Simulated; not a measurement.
YN, in the lowest of the structures calculated here: Fm-3m (No. 225), cF8, rock salt type; a = 4.856 Å, b = 4.856 Å, c = 4.856 Å, α = 90.00°, β = 90.00°, γ = 90.00°; N 4a (0.000, 0.000, 0.000); Y 4b (0.500, 0.500, 0.500). Level of theory: PBEsol (plane waves to 420 eV, PAW, scalar-relativistic). Element references, the lowest calculated here: Y (R-3m, not the ambient form), N (Pa-3); gases are represented by their molecular solids.

Total energies (eV/atom, σ → 0; comparable only within this code, potentials and settings):

```
phase       E (eV/atom)
----------  -----------
YN (Fm-3m)    -2088.621
Y (R-3m)      -3795.074
N (Pa-3)       -378.482
```

### Question
What is the formation energy of this Fm-3m form of YN from the elements?

### Answer
E_f = -2088.621 − [1 × (-3795.074) + 1 × (-378.482)] / 2 = -1.84 eV/atom (-3.7 eV per formula unit).

Static energies, no anion corrections, no zero-point energy. Values are rounded to 0.01 eV/atom. The compounds carry no spin polarisation.
